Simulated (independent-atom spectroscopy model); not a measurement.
# TbCo₃B₂: X-ray fluorescence

Material: TbCo₃B₂, density 8.933 g/cm³ (from a cell in the Crystallography Open Database). Calculated with the Sherman equation for a thick sample under monochromatic light: primary fluorescence only, ideal detector. Only a fixed set of main lines is modelled (Kα, Kβ; from Sc Lℓ, Lη, Lα, Lβ1-4,6,15, Lγ1-3; from Gd Mα and Mβ, which are rough), and Siegbahn partners within 80 eV are merged at their weighted mean. Lines under 1 keV or 0.3 % are left out.

Conditions: 17.479 keV photons, incidence 60°, take-off 40° from the surface.

```
energy (keV)  assignment  relative intensity  depth (μm)
       5.546       Tb Lℓ                0.72         3.2
       6.269    Tb Lα1,2                22.4         4.1
       6.284       Tb Lη                0.38         4.1
       6.925    Co Kα1,2               100.0         5.0
       6.940      Tb Lβ4                 3.7         5.1
       6.977      Tb Lβ1                17.2         5.1
       7.097      Tb Lβ3                 5.4         5.3
       7.367   Tb Lβ2,15                 5.2         5.7
       7.649    Co Kβ1,3                 8.9         3.3
       8.105      Tb Lγ1                 1.3         2.2
       8.413    Tb Lγ2,3                0.88         2.1
```

The depth is the 1/e sampling depth of each line in this geometry.

No peak is listed for B: its lines are not excited, lie outside the range or fall under the cut.
